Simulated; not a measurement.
## Two-dimensional strain map in RePt

The calculation used DFT PBE, scalar-relativistic, plane waves, PAW. The runs took a 420 eV cutoff, a Γ-centred 21×21×10 mesh and Gaussian smearing (0.15 eV). Spin–orbit coupling is left out, which can shift energies with elements as heavy as these. No spin polarisation. Energies are free energies at this smearing, counted from the undisturbed cell; pressure is positive in compression.

The undisturbed cell (as given, not relaxed at this level; it stands at -2.4 GPa, and it needn't be the usual structure):

```xyz
2
Lattice="2.7944 0.0000 0.0000 -1.3972 2.4200 0.0000 0.0000 0.0000 4.5011" Properties=species:S:1:pos:R:3 pbc="T T T"
Re   -1.3972    2.4200    0.0000
Pt    0.0000    1.6133    2.2506
```

The cell is strained by p along both x and y and by q along z, fractional coordinates fixed. Points are written (p, q).

Energy above the undisturbed cell in meV/atom (a dash: not computed):

| p \ q | -0.050 | -0.025 | 0.000 | 0.050 |
| --- | --- | --- | --- | --- |
| -0.050 | ? | 250.7 | 179.9 | 149.9 |
| 0.000 | 68.9 | – | 0.0 | ? |
| 0.050 | 134.3 | – | 170.6 | 306.4 |

(1) Fill in the withheld energies.

## Answers

(1) (-0.050, -0.050): 371.4; (0.000, 0.050): 62.8.

Cost: 10 of the runs behind this (PBE single point; inputs of 2 atoms) took 9.2 to 11 s of wall time each (median 11 s), on one thread (processor not recorded). Launch command: `dft run input.yaml --threads 1 --pin off --max-ram 1228MiB --backend cpu --events-out ev --progress --plain --runs-dir out`. The program was a development build.
